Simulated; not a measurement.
Values for one crystal, relaxed and computed with PBE in a plane-wave PAW code; other levels are named.

| Property | Result |
|---|---|
| Volume per atom | 13.89 Å³ |
| Electronic character | metallic (no gap) |
| Bulk modulus (Birch–Murnaghan fit) | 114 GPa |
| Formation energy from the elements (no fitted shifts) | -0.12 eV/atom |
| Density of states at the Fermi level | 1.1 states/eV per atom (mean over ±0.08 eV) |
| Pressure derivative B′ | 3.9 |

Which of these materials gives this?
(A) WN3, ReO3 type
(B) Y2N, anti-CdI2 type
(C) CoPdN2, R-3m (Co on 3b, Pd on 3a, N on 6c)
(D) ScPdN2, R-3m (Sc on 3b, Pd on 3a, N on 6c)

D, ScPdN2, R-3m (Sc on 3b, Pd on 3a, N on 6c)

The start of the workflow was typed in or built on a structure type; neither database checked (COD, Materials Project) lists it. Its standing as an ambient phase is unchecked. Symmetry was held in the PBE relaxation; whether a distortion lowers the energy is not shown. No spin polarisation was allowed. With an odd number of electrons in the cell and no spin polarisation, the count alone makes it a metal. The references are the lowest solids computed at this level, not always the standard phases (solids in place of the gases). Scalar-relativistic: spin–orbit coupling is off unless named, which matters more the heavier the elements.

Potentials: the earlier of the program's two PAW sets.
